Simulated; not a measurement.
TiPbO$_{3}$ (cubic perovskite): values from a third-order Birch-Murnaghan fit to a volume scan beside measured ones. Computed values: PBE (plane waves to 420 eV, PAW, scalar-relativistic). Spin-orbit coupling is left out, though Pb is heavy. This is a high-temperature form of TiPbO3. TiPbO3 is run without spin polarisation. TiPbO3 was relaxed with its symmetry unable to fall.

```
quantity                reference                                     kind    PBE  difference
----------------------  ---------  ---------------------------------------  -----  ----------
Lattice constant a (Å)       3.93  measured at or taken to low temperature  3.967      +0.9 %
```

PBE overestimates the lattice constant a by 0.9 %.

References as given in: D. I. Bilc, R. Orlando, R. Shaltaf et al., Physical Review B (2008), arXiv:0805.0753.

(A scan under strain: stresses follow from slopes of the energy per volume, elastic moduli from its curvatures.)
